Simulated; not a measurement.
CeO (rock salt, space group No. 225) at seven volumes, DFT-r²SCAN with PAW potentials, scaled uniformly. One row is withheld.

```csv
V (Å³/atom),P (GPa)
13.944,18.31
14.403,11.16
14.863,5.11
15.323,0.00
15.783,-4.32
16.242,-7.98
16.702,?
```

Question: Fit the shown pressures and predict the withheld one.

Answer: P = (3/2)B₀(x^(7/2) − x^(5/2))[1 + (3/4)(B′ − 4)(x − 1)] with x = (V₀/V)^(2/3). Least squares on the six rows gives V₀ = 15.323 Å³/atom, B₀ = 156 GPa, B′ = 4.57. At V = 16.702, x = 0.9442 and P = -11.05 GPa. The run itself gave -11.06 GPa.

Space group Fm-3m (rock salt). The first step of the workflow began from a Materials Project structure, measured or hypothetical; the Crystallography Open Database copy checked does not list it. Its standing as an ambient phase is unchecked. The cell was relaxed with r²SCAN under the symmetry of its start; of distortions, only those at the zone centre were tested. The run is not spin-polarised. The 4f shell is in the valence. No Hubbard U is applied. Scalar-relativistic: spin–orbit coupling is off unless named, which matters more the heavier the elements.

Potentials: the later of the program's two PAW sets.
